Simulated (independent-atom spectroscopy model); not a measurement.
CeAl₈Cr₄: X-ray fluorescence

Material: CeAl₈Cr₄, density 4.59 g/cm³ (from a DFT-relaxed cell). Calculated with the Sherman equation for a thick sample under monochromatic light: primary fluorescence only, ideal detector. Only a fixed set of main lines is modelled (Kα, Kβ; from Sc Lℓ, Lη, Lα, Lβ1-4,6,15, Lγ1-3; from Gd Mα and Mβ, which are rough), and Siegbahn partners within 80 eV are merged at their weighted mean. Lines under 1 keV or 0.3 % are left out.

Conditions: 17.479 keV photons, incidence 30°, take-off 60° from the surface.

```
energy (keV)  assignment  relative intensity  depth (μm)
       4.289       Ce Lℓ                0.43         5.9
       4.838    Ce Lα1,2                14.3         7.8
       5.263      Ce Lβ1                10.1         9.4
       5.276      Ce Lβ4                 2.1         9.4
       5.363      Ce Lβ3                 3.4         9.8
       5.412    Cr Kα1,2               100.0         9.9
       5.613   Ce Lβ2,15                 3.2          11
       5.947    Cr Kβ1,3                10.3         8.0
       6.054      Ce Lγ1                0.85         4.8
       6.335    Ce Lγ2,3                0.62         4.6
```

The depth is the 1/e sampling depth of each line in this geometry.

No peak is listed for Al: its lines are not excited, lie outside the range or fall under the cut.
